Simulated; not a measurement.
SrNiF₆:
```xyz
8
Lattice="3.4706 2.0038 2.1604 -3.4706 2.0038 2.1604 0.0000 -4.0075 2.1604" Properties=species:S:1:pos:R:3 pbc="T T T"
Sr     0.0000     0.0000     3.2406
Ni     0.0000     0.0000     0.0000
F      0.0000     2.6078     3.2551
F      0.0000    -2.6078     3.2261
F     -2.2584    -1.3039     3.2551
F      2.2584     1.3039     3.2261
F      2.2584    -1.3039     3.2551
F     -2.2584     1.3039     3.2261
```

Tensor components refer to the Cartesian frame of this cell.

Q: Give the high-frequency dielectric tensor and the Born effective charge tensors of the independent atoms from DFPT, plane-wave PAW LDA.

A: 
ε∞:
```
3.37  0.00  0.00
0.00  3.37  0.00
0.00  0.00  3.86
```
Z* of atom 1 (Sr), rows: field, columns: displacement, in e:
```
2.78  0.00  0.00
0.00  2.78  0.00
0.00  0.00  3.00
```
Z* of atom 2 (Ni), rows: field, columns: displacement, in e:
```
2.25  0.00  0.00
0.00  2.25  0.00
0.00  0.00  2.59
```
Z* of atom 3 (F), rows: field, columns: displacement, in e:
```
-0.33   0.00   0.00
 0.00  -1.35  -0.45
 0.00  -0.62  -0.93
```

Space group R-3m. The workflow started from a Materials Project entry (that database holds measured and hypothetical structures alike); the Crystallography Open Database files this formula in space group No. 166, but the cells were not matched. Whether it is the stable phase at ambient conditions was not checked. Symmetry was held in the LDA relaxation. At this level the phase is dynamically unstable (imaginary phonons). No spin polarisation was allowed. No Hubbard U is applied. Spin–orbit coupling is left out wherever it is not named.

Potentials: the later of the program's two PAW sets.
